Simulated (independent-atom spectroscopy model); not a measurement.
X-ray reflectivity of InSb / Si

Model calculation of the specular X-ray reflectivity by Parratt recursion with Névot-Croce roughness and Henke factors; no beam divergence or background; θ is the grazing angle of incidence, not 2θ. Photon energy 8047.8 eV; layers from the top.

| layer | density (g/cm³) | thickness (nm) | roughness of its top (nm) |
| --- | --- | --- | --- |
| InSb | 5.08 | 5.92 | 0.36 |
| Si | 2.33 | substrate | 0.85 |

(θ (°), log₁₀ R): (0.100, -0.03), (0.150, -0.06), (0.200, -0.10), (0.250, -0.45), (0.300, -0.71), (0.350, -0.94), (0.400, -1.16), (0.450, -1.39), (0.500, -1.62), (0.550, -1.87), (0.600, -2.14), (0.650, -2.44), (0.700, -2.74), (0.750, -3.03), (0.800, -3.23), (0.850, -3.31), (0.900, -3.32), (0.950, -3.30), (1.000, -3.31), (1.050, -3.34), (1.100, -3.40), (1.150, -3.48), (1.200, -3.58), (1.250, -3.70), (1.300, -3.84), (1.350, -3.98), (1.400, -4.11), (1.450, -4.23), (1.500, -4.33), (1.550, -4.40), (1.600, -4.45), (1.650, -4.49), (1.700, -4.53), (1.750, -4.57), (1.800, -4.62), (1.850, -4.68), (1.900, -4.75), (1.950, -4.83), (2.000, -4.91), (2.050, -4.99), (2.100, -5.07), (2.150, -5.14), (2.200, -5.21), (2.250, -5.28), (2.300, -5.34), (2.350, -5.40), (2.400, -5.46), (2.450, -5.52), (2.500, -5.57), (2.550, -5.64), (2.600, -5.70), (2.650, -5.76), (2.700, -5.83), (2.750, -5.89), (2.800, -5.96), (2.850, -6.02), (2.900, -6.09), (2.950, -6.15), (3.000, -6.21), (3.050, -6.27)

The reflectivity stays below one half from 0.25° on. Away from its ends the grid shows no minima deeper than 0.02 in log₁₀ R, and log₁₀ R is -6.3 at 3.05°.
